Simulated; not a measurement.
Data:

Relaxed SiO2 (space group R32):

```xyz
9
Lattice="3.9621 2.2875 2.6065 -3.9621 2.2875 2.6065 0.0000 -4.5750 2.6065" Properties=species:S:1:pos:R:3 pbc="T T T"
Si     1.7065     0.0000     3.9097
Si    -0.8533     1.4779     3.9097
Si    -0.8533    -1.4779     3.9097
O     -1.5133     0.0000     3.9097
O      0.7566    -1.3105     3.9097
O      0.7566     1.3105     3.9097
O      2.6408     0.0010     5.2130
O      2.6408    -0.0010     2.6065
O     -1.3195    -2.2875     5.2130
```

A phonon eigenvector at Γ is frozen into this cell: atom i moves by Q times the vector below, so Q is the largest atomic displacement, in Å. The cell is held.

```json
[
 {"atom": "Si1", "x": "0.000", "y": "0.029", "z": "-0.438"},
 {"atom": "Si2", "x": "-0.025", "y": "-0.014", "z": "-0.438"},
 {"atom": "Si3", "x": "0.025", "y": "-0.014", "z": "-0.438"},
 {"atom": "O4", "x": "0.000", "y": "0.096", "z": "-0.057"},
 {"atom": "O5", "x": "-0.083", "y": "-0.048", "z": "-0.057"},
 {"atom": "O6", "x": "0.083", "y": "-0.048", "z": "-0.057"},
 {"atom": "O7", "x": "0.490", "y": "0.283", "z": "0.825"},
 {"atom": "O8", "x": "-0.490", "y": "0.283", "z": "0.825"},
 {"atom": "O9", "x": "0.000", "y": "-0.566", "z": "0.825"}
]
```

All values below come from LDA (plane waves to 420 eV, PAW, scalar-relativistic). k mesh 7×7×7 (Γ-centred), Fermi-Dirac smearing 0.05 eV. Energies are smeared free energies. SiO2 was relaxed with its symmetry unable to fall. This structure of SiO2 comes from the Materials Project and wasn't matched to a measured cell, so whether it has been observed is unchecked; the measured ambient cells at hand have space group No. 92 or 136 or 152 or 180. The zero of ΔE is the undisplaced structure.

The scan covers Q from -0.180 to 0.180 Å in 13 points.

Problem. Which space group does the distorted structure have?

Solution. R3 (No. 146), lowered from R32.

Problem. Is the energy the same for equal positive and negative displacements?

Solution. Even: the same for both signs.

Problem. What is the energy change at Q = 0.180 Å?

Solution. 5386 meV/cell.

Problem. What harmonic wavenumber does the curvature at Q = 0 give?

Solution. 1093 cm⁻¹.

(A displaced cell: forces are minus the slopes of the energy, force constants its curvatures, and phonons follow from these.)
